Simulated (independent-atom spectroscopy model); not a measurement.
Simulated ion backscattering from a thin film (Rutherford cross sections with L'Ecuyer screening, mean atomic weights, no energy loss or resonances); ideal resolution, and atoms about as light as the ion give no peak. Conditions: 1 MeV ⁴He ions, scattering angle 170°.

Question: Which composition gives this spectrum?

```
energy (keV)  relative intensity
         566                10.7
         748                17.5
         896               100.0
```

In this model the signal per atom, relative to the largest, is 0.0534 for the peak at 566, 0.175 for the peak at 748, 1.00 for the peak at 896.

A. NdMn₂Si₂
B. NdMnSi₂
C. Nd₂Mn₃Si
D. NdMnSi

Answer: B. Assignments: 566 Si, 748 Mn, 896 Nd. Intensity over signal per atom gives Si 10.7/0.0534 ≈ 200, Mn 17.5/0.175 ≈ 100, Nd 100.0/1.00 ≈ 100, in the ratio 2 : 1 : 1.
